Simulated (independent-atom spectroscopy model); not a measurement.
**X-ray reflectivity of Zr / MgO**

Calculated: specular X-ray reflectivity by Parratt recursion with Névot-Croce roughness and Henke factors; no beam divergence or background; θ is the grazing angle of incidence, not 2θ. Photon energy 6930.3 eV; layers from the top.

```
layer  density (g/cm³)  thickness (nm)  roughness of its top (nm)
   Zr             6.02            24.3                        0.7
  MgO             3.58       substrate                       0.31
```

(θ (°), log₁₀ R): (0.100, -0.02), (0.150, -0.03), (0.200, -0.04), (0.250, -0.06), (0.300, -0.08), (0.350, -0.14), (0.400, -0.41), (0.450, -1.21), (0.500, -1.15), (0.550, -1.71), (0.600, -1.95), (0.650, -1.81), (0.700, -2.16), (0.750, -2.70), (0.800, -2.41), (0.850, -2.44), (0.900, -2.92), (0.950, -3.23), (1.000, -2.87), (1.050, -2.95), (1.100, -3.51), (1.150, -3.70), (1.200, -3.31), (1.250, -3.39), (1.300, -4.00), (1.350, -4.20), (1.400, -3.72), (1.450, -3.78), (1.500, -4.41), (1.550, -4.76), (1.600, -4.12), (1.650, -4.13), (1.700, -4.73), (1.750, -5.42), (1.800, -4.52), (1.850, -4.47), (1.900, -4.99), (1.950, -6.37), (2.000, -4.93), (2.050, -4.79)

The reflectivity stays below one half from 0.4° on. Away from its ends the grid shows 9 minima deeper than 0.02 in log₁₀ R, and log₁₀ R is -4.8 at 2.05°.
